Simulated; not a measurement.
CoPtW:
```yaml
crystal:
  lattice:
    - [2.75006, 0.00000, 0.00000]
    - [-1.37503, 2.38163, 0.00000]
    - [0.00000, 0.00000, 6.55334]
  atoms:
    - { symbol: Co, position: [0.00000, 0.00000, 0.99288] }
    - { symbol: Pt, position: [0.33333, 0.66667, 0.32668] }
    - { symbol: W, position: [0.66667, 0.33333, 0.68044] }
```
The run is spin-polarised; directions of the spins, atom by atom: ↑ 0 0.

Relaxed with PBE. Special points in fractions of this cell's reciprocal vectors: Γ (0.000, 0.000, 0.000); M (0.500, 0.000, 0.000); K (0.333, 0.333, 0.000); A (0.000, 0.000, 0.500); L (0.500, 0.000, 0.500); H (0.333, 0.333, 0.500).

Question: List the band energies nearest the Fermi level at these points for plane-wave PAW PBE.

Answer: In eV from the Fermi level; about four levels below and three above (degenerate sets whole), none deeper than 8.9 eV; points with the same levels are listed once.

| k | below | above |
|---|---|---|
| Γ ↑ | -1.85 -1.85 -1.14 -0.93 -0.93 | 0.06 0.06 3.26 3.26 |
| M ↑ | -2.32 -1.71 -1.60 -0.70 | 0.03 0.66 1.98 |
| K ↑ | -1.40 -0.24 -0.07 -0.06 | 0.02 1.71 4.05 |
| A ↑ | -1.61 -1.61 -1.46 -1.46 | 0.16 0.16 0.28 |
| L ↑ | -1.10 -0.75 -0.69 -0.18 | 0.04 0.64 2.11 |
| H ↑ | -2.32 -1.52 -0.41 -0.27 | 0.17 0.60 2.49 |
| Γ ↓ | -0.94 -0.94 -0.74 -0.43 -0.43 | 0.36 0.36 3.20 3.20 |
| M ↓ | -2.47 -1.82 -1.05 -0.99 | 0.06 0.65 1.38 |
| K ↓ | -1.99 -1.37 -0.55 -0.28 | 0.13 0.70 0.74 |
| A ↓ | -0.99 -0.99 -0.69 -0.69 | 0.24 0.43 0.43 |
| L ↓ | -0.89 -0.63 -0.48 -0.19 | 0.08 0.65 1.21 |
| H ↓ | -2.18 -1.84 -0.59 -0.43 | 0.35 0.85 0.96 |

Space group P3m1. The start of the workflow was typed in or built on a structure type; neither database checked (COD, Materials Project) lists it. Whether it is the stable phase at ambient conditions was not checked. The cell was relaxed with PBE under the symmetry of its start; whether a distortion lowers the energy is not shown. Spin order of the final state: ferromagnetic, the only order run, not a proven ground state. Spin–orbit coupling is left out wherever it is not named.

Potentials: the later of the program's two PAW sets.
